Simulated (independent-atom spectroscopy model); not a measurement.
# X-ray reflectivity of TiO₂ / BN / Si₃N₄ / HfN / SiO₂

Calculated: specular X-ray reflectivity by Parratt recursion with Névot-Croce roughness and Henke factors; no beam divergence or background; θ is the grazing angle of incidence, not 2θ. Photon energy 10000 eV; layers from the top.

```tsv
layer	density (g/cm³)	thickness (nm)	roughness of its top (nm)
TiO₂	3.81	3.8	0.44
BN	2.06	2.29	0.72
Si₃N₄	2.84	1.86	0.16
HfN	12.43	1.62	0.54
SiO₂	2.2	substrate	0.39
```

(θ (°), log₁₀ R): (0.100, -0.02), (0.150, -0.03), (0.200, -0.23), (0.250, -0.57), (0.300, -1.14), (0.350, -2.07), (0.400, -1.94), (0.450, -1.59), (0.500, -1.50), (0.550, -1.54), (0.600, -1.69), (0.650, -1.94), (0.700, -2.28), (0.750, -2.65), (0.800, -2.78), (0.850, -2.71), (0.900, -2.66), (0.950, -2.71), (1.000, -2.87), (1.050, -3.13), (1.100, -3.44), (1.150, -3.60), (1.200, -3.52), (1.250, -3.41), (1.300, -3.40), (1.350, -3.48), (1.400, -3.67), (1.450, -3.96), (1.500, -4.31), (1.550, -4.48), (1.600, -4.39), (1.650, -4.29), (1.700, -4.30), (1.750, -4.42), (1.800, -4.67), (1.850, -5.07), (1.900, -5.66), (1.950, -5.93), (2.000, -5.65), (2.050, -5.55), (2.100, -5.68), (2.150, -6.07), (2.200, -7.10), (2.250, -6.58), (2.300, -5.96), (2.350, -5.72), (2.400, -5.65), (2.450, -5.71), (2.500, -5.86), (2.550, -6.07), (2.600, -6.25), (2.650, -6.27), (2.700, -6.22), (2.750, -6.20), (2.800, -6.27), (2.850, -6.43), (2.900, -6.71), (2.950, -7.16), (3.000, -7.94), (3.050, -8.37)

The reflectivity stays below one half from 0.25° on. Away from its ends the grid shows 7 minima deeper than 0.02 in log₁₀ R, and log₁₀ R is -8.4 at 3.05°.
